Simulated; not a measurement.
An input:

Input:
```yaml
crystal:
  lattice:
    - [2.9110963799, 0.0, 0.0]
    - [-1.4555481899, 2.5210834178, 0.0]
    - [0.0, 0.0, 2.818175487]
  atoms:
    - { symbol: Mo, position: [0.0, 0.0, 0.0] }
    - { symbol: C, position: [0.3333333333, 0.6666666667, 0.5] }
kpoints:
  mp_grid: { grid: [16, 16, 14] }
  band_path:
    path:
      - [[0.0, 0.0, 0.0], [0.5, 0.0, 0.0], [0.3333333333, 0.3333333333, 0.0], [0.0, 0.0, 0.0], [0.0, 0.0, 0.5], [0.5, 0.0, 0.5], [0.3333333333, 0.3333333333, 0.5], [0.0, 0.0, 0.5]]  # Γ-M-K-Γ-A-L-H-A
      - [[0.5, 0.0, 0.5], [0.5, 0.0, 0.0]]  # L-M
      - [[0.3333333333, 0.3333333333, 0.5], [0.3333333333, 0.3333333333, 0.0]]  # H-K
    npoints: 12
hamiltonian:
  xc: r2scan
  pseudopotentials: { kind: paw }
scf:
  n_extra_bands: 8
  convergence: { dr2_threshold: 0.0000000001 }
  occupations: { method: gaussian, width: 0.05 }
checkpoint: { write: metal.run }
output:
  forces: true
  stress: true
  eigenvalues: true
  cutoff_correction: 700 eV
  dos:
    e_range: [-15.0, 12.0]
    de: 0.05
    nscf_kmesh: { grid: [24, 24, 22] }
    projected: { site_lists: { cell: [C, Mo] } }
```

**Question.** How many symmetry operations and irreducible k-points will the run report?

**Answer.** 12 operations, 240 of 3584 k-points.

**Question.** With a cutoff of 500 eV, how many plane waves at Γ?

**Answer.** 539.

It took around 50 core-seconds (rough) on shared server cores.

Space group P-6m2. The workflow started from a Materials Project entry (that database holds measured and hypothetical structures alike); the Crystallography Open Database copy checked does not list it. Its standing as an ambient phase is unchecked. The cell was relaxed with r²SCAN under the symmetry of its start; of distortions, only those at the zone centre were tested. No spin polarisation was allowed.

Potentials: the later of the program's two PAW sets.

The program is a plane-wave DFT code.
